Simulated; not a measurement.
LaN:
```yaml
crystal:
  lattice:
    - [4.10097, 0.00000, 0.00000]
    - [-2.05049, 3.55155, 0.00000]
    - [0.00000, 0.00000, 5.71973]
  atoms:
    - { symbol: La, position: [0.33333, 0.66667, 0.99271] }
    - { symbol: La, position: [0.66667, 0.33333, 0.49271] }
    - { symbol: N, position: [0.33333, 0.66667, 0.41729] }
    - { symbol: N, position: [0.66667, 0.33333, 0.91729] }
```

x, y and z are the axes in which the lattice vectors are written.

Task: Give the high-frequency dielectric tensor and the Born effective charge tensors of the independent atoms from DFPT, LDA in a plane-wave PAW code.

Result: 
ε∞:
```
7.52  0.00  0.00
0.00  7.52  0.00
0.00  0.00  7.09
```
Z* of atom 1 (La), rows: field, columns: displacement, in e:
```
3.55  0.00  0.00
0.00  3.55  0.00
0.00  0.00  3.47
```
Z* of atom 3 (N), rows: field, columns: displacement, in e:
```
-3.55   0.00   0.00
 0.00  -3.55   0.00
 0.00   0.00  -3.47
```

Space group P6_3mc. The first step of the workflow began from a Materials Project structure, measured or hypothetical; the Crystallography Open Database copy checked does not list it. COD files the formula under space group No. 225, so this cell is another polymorph or a model. Whether it is the stable phase at ambient conditions was not checked. The LDA relaxation kept the symmetry of its start; phonons on a q-mesh show no instability. Spin–orbit coupling is left out wherever it is not named.

Potentials: the later of the program's two PAW sets.
